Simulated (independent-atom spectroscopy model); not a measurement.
# BeH₂: photoelectron survey

Material: BeH₂, density 0.783 g/cm³ (from a DFT-relaxed cell). Peak areas are calculated for a homogeneous solid (computed cross sections, dipole angular factors, TPP-2M paths, tabulated binding energies of the elements, no chemical shifts). The TPP-2M gap parameter is set to 0, which shortens the paths if the solid is an insulator. Listed are full shells bound by more than 14 eV, with kinetic energy above 150 eV and area above 1 % of the strongest (a doublet is listed only if both partners pass the cuts on binding and kinetic energy, and then whole if its stronger partner passes 1 %); Auger lines and the 2s levels of N, O and F are left out, and shallow levels are bands in real solids.

Conditions: photon energy 1486.7 eV, 45° between source and analyser.

| binding energy (eV) | assignment | relative intensity |
| --- | --- | --- |
| 111.5 | Be 1s | 100.0 |

No peak is listed for H: its lines are not excited, lie outside the range or fall under the cut.
